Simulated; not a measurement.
C:
Space group P6₂22 (No. 180); a = b = 2.6054 Å, c = 2.8003 Å, α = β = 90.00°, γ = 120.00°

```tsv
atom	site	symmetry	x	y	z
C	3c	222	0.5000	0.0000	0.0000
```

Relaxed at zero pressure with PBE (plane waves, PAW).

### Question
The volume is raised by 9 % and shape and atoms relax at that volume. What pressure results, and by how much does the energy rise?

### Answer
-31.0 GPa; the energy rises by 51 meV/atom.

### Question
The gap sampled on the k-mesh is 1.94 eV before. And after?

### Answer
2.09 eV.

### Question
Give the new structure.

### Answer

Space group P6₂22 (No. 180); a = 2.680 Å, b = 2.680 Å, c = 2.884 Å, α = 90.00°, β = 90.00°, γ = 120.00°

```json
[
 {"atom": "C", "site": "3c", "symmetry": "222", "x": "0.5000", "y": "0.0000", "z": "0.0000"}
]
```

The phase is kept; no other phase was compared at this pressure.

Space group P6_222. The start of the workflow was typed in or built on a structure type; neither database checked (COD, Materials Project) lists it. It is not the phase usual at ambient conditions (space group No. 194, 227). Symmetry was held in the PBE relaxation; whether a distortion lowers the energy is not shown.

Potentials: the later of the program's two PAW sets.
